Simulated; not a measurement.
BaN:
```
CELL_PARAMETERS angstrom
      0.00000     2.97590     2.97590
      2.97590     0.00000     2.97590
      2.97590     2.97590     0.00000
ATOMIC_POSITIONS crystal
  Ba 0.00000 0.00000 0.00000
  N  0.75000 0.75000 0.75000
```

Relaxed with PBEsol. Special points in fractions of this cell's reciprocal vectors: Γ (0.000, 0.000, 0.000); X (0.500, 0.000, 0.500); U (0.625, 0.250, 0.625); K (0.375, 0.375, 0.750); L (0.500, 0.500, 0.500); W (0.500, 0.250, 0.750).

Problem. List the band energies nearest the Fermi level at these points for plane-wave PAW PBEsol.

Solution. In eV from the Fermi level; about four levels below and three above (degenerate sets whole), none deeper than 8.9 eV; points with the same levels are listed once.

| k | below | above |
|---|---|---|
| Γ | -1.08 -1.08 -1.08 | 2.20 6.34 6.34 |
| X | -8.83 -1.52 | 0.40 0.40 3.62 |
| U | -8.69 -1.03 | 0.08 0.17 3.49 |
| L | -0.60 -0.60 -0.10 | 4.09 5.96 6.05 6.05 |
| W | -8.59 -0.59 -0.45 | 0.28 3.67 4.34 |

Space group F-43m (zinc blende). The start of the workflow was typed in or built on a structure type; neither database checked (COD, Materials Project) lists it. Its standing as an ambient phase is unchecked. The cell was relaxed with PBEsol under the symmetry of its start; whether a distortion lowers the energy is not shown. Its formation energy is positive at this level, so the cell may be metastable or incomplete. With an odd number of electrons in the cell and no spin polarisation, the count alone makes it a metal. No magnetic state was tried: the hole in the N 2p bands favours ferromagnetism, which would split these levels by spin. Scalar-relativistic: spin–orbit coupling is off unless named, which matters more the heavier the elements.

Potentials: the earlier of the program's two PAW sets. The files were generated under PBE; for other functionals the program regenerates the frozen cores, and for LDA and PBEsol the local potential too.
